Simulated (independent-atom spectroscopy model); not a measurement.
# X-ray reflectivity of WS₂ / Si

Simulated: specular X-ray reflectivity by Parratt recursion with Névot-Croce roughness and Henke factors; no beam divergence or background; θ is the grazing angle of incidence, not 2θ. Photon energy 10000 eV; layers from the top.

| layer | density (g/cm³) | thickness (nm) | roughness of its top (nm) |
| --- | --- | --- | --- |
| WS₂ | 7.28 | 3.47 | 0.77 |
| Si | 2.33 | substrate | 0.23 |

```
θ (°)  log₁₀ R
  0.1    -0.02
 0.15    -0.04
  0.2    -0.44
 0.25    -0.78
  0.3    -1.02
 0.35    -1.23
  0.4    -1.43
 0.45    -1.62
  0.5    -1.80
 0.55    -1.99
  0.6    -2.19
 0.65    -2.40
  0.7    -2.62
 0.75    -2.86
  0.8    -3.12
 0.85    -3.41
  0.9    -3.76
 0.95    -4.17
    1    -4.65
 1.05    -5.01
  1.1    -4.89
 1.15    -4.66
  1.2    -4.51
 1.25    -4.43
  1.3    -4.40
 1.35    -4.40
  1.4    -4.43
 1.45    -4.48
  1.5    -4.55
 1.55    -4.63
  1.6    -4.72
 1.65    -4.82
  1.7    -4.92
 1.75    -5.02
  1.8    -5.12
 1.85    -5.21
  1.9    -5.29
 1.95    -5.36
    2    -5.42
 2.05    -5.47
```

The reflectivity stays below one half from 0.2° on. Away from its ends the grid shows 1 minimum deeper than 0.02 in log₁₀ R, and log₁₀ R is -5.5 at 2.05°.
